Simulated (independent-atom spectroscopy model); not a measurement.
X-ray fluorescence of Li₂CoO₂F

Material: Li₂CoO₂F, density 4.196 g/cm³ (from a DFT-relaxed cell). Calculated with the Sherman equation for a thick sample under monochromatic light: primary fluorescence only, ideal detector. Only a fixed set of main lines is modelled (Kα, Kβ; from Sc Lℓ, Lη, Lα, Lβ1-4,6,15, Lγ1-3; from Gd Mα and Mβ, which are rough), and Siegbahn partners within 80 eV are merged at their weighted mean. Lines under 1 keV or 0.3 % are left out.

Input settings:

```yaml
task: "xrf"
elements: ["Li", "Co", "O", "F"]
counts: [2, 1, 2, 1]
density: 4.196   # g/cm^3
photon_energy: 15.0   # keV
incidence_angle: 45   # deg
take_off_angle: 45   # deg
```

Conditions: 15 keV photons, incidence 45°, take-off 45° from the surface.

```
energy (keV)  assignment  relative intensity  depth (μm)
       6.925    Co Kα1,2               100.0          24
       7.649    Co Kβ1,3                15.6          28
```

The depth is the 1/e sampling depth of each line in this geometry.

No peak is listed for Li, O, F: its lines are not excited, lie outside the range or fall under the cut.
